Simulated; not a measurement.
### Question
Free-standing sheets of Te, β-tellurene-type layer and CoCl2, 1T layer are relaxed with the unnamed program at the r²SCAN+D4 level (PAW). Aligned at the vacuum level, what band offsets and what type of junction result?

### Answer
Te: VBM -4.97, CBM -3.47 eV; CoCl2: VBM -6.89, CBM -5.34 eV. Valence offset 1.92 eV (Te higher), conduction offset 1.87 eV (CoCl2 lower): type III (broken gap).

Natural alignment of Kohn–Sham levels: no interface dipole, strain or quasiparticle shift.

Spin orders computed, not proven ground states: CoCl2, 1T layer ferromagnetic. All cells were relaxed under the symmetry of their starts (and spin orders); stability against distortions was not tested throughout. Spin–orbit coupling is left out wherever it is not named. Constructed layers (a layer type filled with these elements): Te, β-tellurene-type layer.

Potentials: the later of the program's two PAW sets.
